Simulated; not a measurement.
LiZnPS4:
Space group I-4 (No. 82); a = b = 5.795 Å, c = 9.019 Å, α = β = γ = 90.00°

```csv
atom,site,symmetry,x,y,z
Li,2b,-4..,0.0000,0.0000,0.5000
Zn,2a,-4..,0.0000,0.0000,0.0000
P,2d,-4..,0.5000,0.0000,0.2500
S,8g,1,0.2794,0.2084,0.1341
```
(The calculation used a cell of 7 atoms; values per cell refer to that cell.)

Relaxed at zero pressure with HSE06 in a plane-wave PAW code.

Question: The volume is lowered by 9 % and shape and atoms relax at that volume. What pressure results, and how do the axes share the change?

Answer: 3.7 GPa; a -3.6 %, b -3.6 %, c -2.0 %; the energy rises by 21 meV/atom.

Question: Give the new structure.

Answer: 
Space group I-4 (No. 82); a = b = 5.585 Å, c = 8.836 Å, α = β = γ = 90.00°

```json
[
 {"atom": "Li", "site": "2b", "symmetry": "-4..", "x": "0.0000", "y": "0.0000", "z": "0.5000"},
 {"atom": "Zn", "site": "2a", "symmetry": "-4..", "x": "0.0000", "y": "0.0000", "z": "0.0000"},
 {"atom": "P", "site": "2d", "symmetry": "-4..", "x": "0.5000", "y": "0.0000", "z": "0.2500"},
 {"atom": "S", "site": "8g", "symmetry": "1", "x": "0.2736", "y": "0.2222", "z": "0.1370"}
]
```

The phase is kept; no other phase was compared at this pressure.

The first step of the workflow began from a Materials Project structure, measured or hypothetical; the Crystallography Open Database files this formula in space group No. 82, but the cells were not matched. Whether it is the stable phase at ambient conditions was not checked. Symmetry was held in the HSE06 relaxation; whether a distortion lowers the energy is not shown.

Potentials: the later of the program's two PAW sets.
